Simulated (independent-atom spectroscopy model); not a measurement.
X-ray reflectivity of Nb₂O₅ / BN / Si

Model calculation of the specular X-ray reflectivity by Parratt recursion with Névot-Croce roughness and Henke factors; no beam divergence or background; θ is the grazing angle of incidence, not 2θ. Photon energy 17479.3 eV; layers from the top.

| layer | density (g/cm³) | thickness (nm) | roughness of its top (nm) |
| --- | --- | --- | --- |
| Nb₂O₅ | 4.13 | 3.45 | 0.72 |
| BN | 2.08 | 18 | 0.15 |
| Si | 2.33 | substrate | 0.36 |

(θ (°), log₁₀ R): (0.070, -0.01), (0.090, -0.01), (0.110, -0.86), (0.130, -0.92), (0.150, -1.28), (0.170, -1.54), (0.190, -1.60), (0.210, -1.71), (0.230, -1.91), (0.250, -2.11), (0.270, -2.21), (0.290, -2.28), (0.310, -2.41), (0.330, -2.61), (0.350, -2.80), (0.370, -2.89), (0.390, -2.97), (0.410, -3.14), (0.430, -3.39), (0.450, -3.63), (0.470, -3.74), (0.490, -3.86), (0.510, -4.11), (0.530, -4.56), (0.550, -5.12), (0.570, -5.35), (0.590, -5.63), (0.610, -6.12), (0.630, -5.45), (0.650, -5.13), (0.670, -5.11), (0.690, -5.18), (0.710, -5.04), (0.730, -4.84), (0.750, -4.76), (0.770, -4.82), (0.790, -4.94), (0.810, -4.97), (0.830, -4.91), (0.850, -4.88), (0.870, -4.96), (0.890, -5.11), (0.910, -5.22), (0.930, -5.22), (0.950, -5.21), (0.970, -5.27), (0.990, -5.42), (1.010, -5.59), (1.030, -5.65), (1.050, -5.62)

The reflectivity stays below one half from 0.11° on. Away from its ends the grid shows 4 minima deeper than 0.02 in log₁₀ R, and log₁₀ R is -5.6 at 1.05°.
